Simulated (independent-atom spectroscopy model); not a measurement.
## X-ray reflectivity of WO₃ / GaN

Simulated: specular X-ray reflectivity by Parratt recursion with Névot-Croce roughness and Henke factors; no beam divergence or background; θ is the grazing angle of incidence, not 2θ. Photon energy 6930.3 eV; layers from the top.

```tsv
layer	density (g/cm³)	thickness (nm)	roughness of its top (nm)
WO₃	6.45	2.84	0.17
GaN	6.15	substrate	0.85
```

```
θ (°)  log₁₀ R
  0.1    -0.01
 0.15    -0.02
  0.2    -0.03
 0.25    -0.04
  0.3    -0.06
 0.35    -0.09
  0.4    -0.40
 0.45    -1.00
  0.5    -1.34
 0.55    -1.60
  0.6    -1.81
 0.65    -1.99
  0.7    -2.15
 0.75    -2.29
  0.8    -2.42
 0.85    -2.53
  0.9    -2.64
 0.95    -2.74
    1    -2.83
 1.05    -2.91
  1.1    -2.99
 1.15    -3.07
  1.2    -3.15
 1.25    -3.22
  1.3    -3.29
 1.35    -3.36
  1.4    -3.43
 1.45    -3.49
  1.5    -3.56
 1.55    -3.62
  1.6    -3.68
 1.65    -3.74
  1.7    -3.80
 1.75    -3.85
  1.8    -3.91
 1.85    -3.96
  1.9    -4.02
 1.95    -4.07
    2    -4.12
 2.05    -4.17
  2.1    -4.21
 2.15    -4.26
  2.2    -4.31
 2.25    -4.35
  2.3    -4.39
 2.35    -4.44
  2.4    -4.48
 2.45    -4.52
  2.5    -4.56
 2.55    -4.60
```

The reflectivity stays below one half from 0.4° on. Away from its ends the grid shows no minima deeper than 0.02 in log₁₀ R, and log₁₀ R is -4.6 at 2.55°.
